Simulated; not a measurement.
Relaxed-ion elastic tensor of B₆P in space group R-3m (No. 166; B on 18h, B on 18h, P on 6c) in GPa (Voigt order), the unnamed program at the PBEsol level (PAW); density 2.62 g/cm³, 8.66 Å³ per atom.

```
      1     2     3     4     5     6
-  ----  ----  ----  ----  ----  ----
1   476  95.3  77.2  -6.2   0.0   0.0
2  95.3   476  77.2   6.2   0.0   0.0
3  77.2  77.2   403   0.0   0.0   0.0
4  -6.2   6.2   0.0   197   0.0   0.0
5   0.0   0.0   0.0   0.0   197  -6.2
6   0.0   0.0   0.0   0.0  -6.2   190
```

**Question.** Is the crystal mechanically stable?

**Answer.** Yes: the smallest eigenvalue of C is 186 GPa.

**Question.** Work out the Voigt, Reuss and Hill averages.

**Answer.** K_V = 206, K_R = 204, K_H = 205; G_V = 190, G_R = 190, G_H = 190 GPa.

**Question.** Give Young's modulus, Poisson's ratio, Pugh's ratio and the universal anisotropy index.

**Answer.** E = 9KG/(3K + G) = 436 GPa; ν = 0.15; K/G = 1.08 (brittle by the Pugh limit of 1.75); A_U = 5G_V/G_R + K_V/K_R − 6 = 0.03.

**Question.** Estimate the sound speeds and the Debye temperature.

**Answer.** v_l = √((K + 4G/3)/ρ) = 13200 m/s, v_t = √(G/ρ) = 8510 m/s, mean 9340 m/s; Θ = (h/k)(3n/4πV)^(1/3) v_m = 1350 K.

**Question.** How much does each axis shrink under pressure?

**Answer.** Linear compressibilities β_i = Σ_j S_ij (j = 1 to 3): x 1.5, y 1.5, z 1.9 per TPa.

The first step of the workflow began from a Materials Project structure, measured or hypothetical; the Crystallography Open Database copy checked does not list it. Whether it is the stable phase at ambient conditions was not checked. The cell was relaxed with PBEsol under the symmetry of its start; phonons on a q-mesh show no instability.

Potentials: the later of the program's two PAW sets.
